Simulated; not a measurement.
## One compound in many structure types

Relaxing one composition in several structure types shows which are competitive, which pressure would favour, and how volume and gap change with structure.

The reference row is NbSi2, P6₂22 hP9. The reference is the lowest phase computed, which need not be the stable form in nature.

**Data**

Levels of theory: energy: PBE, total energy at 0 K with the change to a 700 eV cutoff added (comparable within one formula alone); volume per atom: PBE, relaxed cell; gap: PBE; bulk modulus: PBE, equation-of-state fit.

Definitions used: ΔE = E − E_ref; ΔV = V − V_ref; temperature scale ΔE/k_B = 11.605 K/meV × ΔE.

```tsv
crystal	E (eV/atom)	V (Å³/atom)	gap (eV)	B₀ (GPa)	ΔE (meV/atom)	ΔV (Å³/atom)	ΔE/k_B (K)
NbSi2, MoSi2 or CaC2 type	−1941.756	14.83	0.00	168	104.0	0.09	1200
NbSi2, P6₂22 hP9, reference	−1941.860	14.74	0.00	173	0.0	0.00	0
NbSi2, Al2Cu type, I4/mcm	−1941.307	16.91	0.00	132	553.0	2.17	6400
NbSi2, AlB2 type, P6/mmm	−1941.384	14.85	0.00	150	476.0	0.11	5500
```

Started from generated or typed cells, with no claim that the phase is known: NbSi2, MoSi2 or CaC2 type; NbSi2, Al2Cu type, I4/mcm; NbSi2, AlB2 type, P6/mmm. No gap (0.00) means none at this level, which can close a small real gap. Spin–orbit coupling is left out unless named.

**Worked example**

Worked for NbSi2, Al2Cu type, I4/mcm:

- ΔE = 1000 × (−1941.307 − (−1941.860)) = 553.0 meV/atom
- ΔV = 16.91 − 14.74 = 2.17 Å³/atom
- ΔE/k_B: 11.605 × 553.0 = 6400 K

**Result**

In order of ΔE, lowest first: NbSi2, P6₂22 hP9 (0.0 ± 5.0), NbSi2, MoSi2 or CaC2 type (104.0 ± 5.0), NbSi2, AlB2 type, P6/mmm (476.0 ± 5.0), NbSi2, Al2Cu type, I4/mcm (553.0 ± 5.0). The ± follows from allowances picked for this note (energy 0.004 eV/atom, 3 meV/atom on the figure itself), carried to first order and added in quadrature, each row's own inputs moving alone; ≈ joins neighbours closer than their two ± added in quadrature.

Wanted are low ΔE and low volume per atom; no other row betters these on both counts: NbSi2, P6₂22 hP9 (0.0, 14.74). The reference is on the front.

No row is clearly denser than the reference, so pressure favours none of them.

**Caveats**

Vibrational free energy is left out, and phases that were not computed could lie lower. Rows are a sample of the computed phases of this formula. Limits of the draw: a spread of over 30 meV/atom, none over 0.9 eV/atom above the reference, within 8 meV/atom of the lowest or within 3 meV/atom of a neighbour. As a rule kept out of such tables: 4f compounds, open-shell compounds run without a Hubbard term, cells found unstable in the tests at hand, cells close to a higher symmetry, and runs set to a pressure or over 12 % in volume from the crystal's fullest run.
